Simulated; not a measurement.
AcSe (antiNiAs structure)

Level of theory: DFT, PBE, scalar-relativistic, no spin polarisation; plane waves to 600 eV with PAW datasets, Γ-centred 10×10×6 mesh, 0.05 eV Gaussian smearing; PAW files: the program's generated set soft_2.

```xyz
4
Lattice="4.4064 0.0000 0.0000 -2.2032 3.8161 0.0000 0.0000 0.0000 7.5986" Properties=species:S:1:pos:R:3 pbc="T T T"
Ac    0.0000    2.5440    1.8996
Ac    2.2032    1.2720    5.6989
Se    0.0000    0.0000    0.0000
Se    0.0000    0.0000    3.7993
```

The cell came from substitution into a structure type; whether the compound takes it is for experiment to say.

The cell above was scaled in volume, and shape and atoms were relaxed at each volume within its symmetry. Energies are counted from the cell above.

| V (Å³/atom) | ΔE (meV/atom) | P (GPa) |
| --- | --- | --- |
| 30.19 | 19.2 | 3.7 |
| 30.67 | ? | ? |
| 31.30 | 2.4 | 1.2 |
| 31.94 | 0.0 | 0.0 |
| 32.58 | 2.3 | -1.1 |
| 33.22 | 8.9 | -2.2 |
| 34.18 | 26.0 | -3.5 |
| 35.14 | 50.3 | -4.6 |

(1) Fill in the withheld row.

(2) What do the points give for the equilibrium volume, the bulk modulus and its pressure derivative (third-order Birch–Murnaghan)?

Answers:

(1) ΔE (meV/atom): 9.9, P (GPa): 2.6.

(2) V0 = 31.93 Å³/atom, B0 = 59 GPa, B0′ = 4.0.

B0·V0 = 58.8 GPa × 31.93 Å³ = 11.72 eV/atom sets the scale: near the minimum ΔE ≈ ½ B0 V0 x², with x = V/V0 − 1, and a pressure of 0.6 GPa squeezes the volume by about 1 %. At the ends of the curve: x = −5.5 % predicts 17.6 meV/atom and the run gives 19.2; x = +10.0 % predicts 59.0 meV/atom and the run gives 50.3. The curve is steeper than the parabola on the compressed side and flatter on the expanded side: the bulk modulus rises with pressure.

Scalar-relativistic only: spin–orbit splittings of the heavy atoms' levels are missing. The run is a metal.

Wall time of the runs with 4 atoms in the input, where recorded: PBE fixed-volume relaxation (7 runs), 84 s to 2 min each; PBE single point, 2.9 min. They ran on 2 threads (processor not recorded). Each time covers all that its run computed. The program was a development build.
